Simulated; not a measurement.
In r²SCAN (plane waves, PAW), ZrC in a hypothetical cubic NbO-type structure (Pm-3m; Zr on 3c, C on 3d) relaxes to a = 4.619 Å. Zr has 4 nearest neighbours from 2.31 Å (square planar); C has 4 nearest neighbours from 2.31 Å (square planar). Its formation energy from the elements is 0.56 eV/atom, with no fitted shifts.

Electronic character: metallic (no gap). Gap from r²SCAN with spin–orbit coupling: none (metallic).

The bulk modulus is 148 GPa. The relaxed-ion elastic constants in GPa are C11 = 297, C12 = 73.1, C44 = 26.9. The elastic constants imply a Debye temperature near 407 K.

The start of the workflow was typed in or built on a structure type; neither database checked (COD, Materials Project) lists it. It is not the phase usual at ambient conditions (space group No. 225). Symmetry was held in the r²SCAN relaxation; its stability against distortions is not shown here. The run is not spin-polarised. The volume moved by 17 % from the start of the relaxation. Its formation energy is positive at this level, so this structure is unstable against decomposition into the elements. As this level gives no gap, shear constants depend on the k-mesh and smearing (Fermi–Dirac, 0.1 eV here). The references are hcp Zr and graphite, computed at the same level. Spin–orbit coupling is left out wherever it is not named.

Potentials: the earlier of the program's two PAW sets. The files were generated under PBE; for other functionals the program regenerates the frozen cores, and for LDA and PBEsol the local potential too.
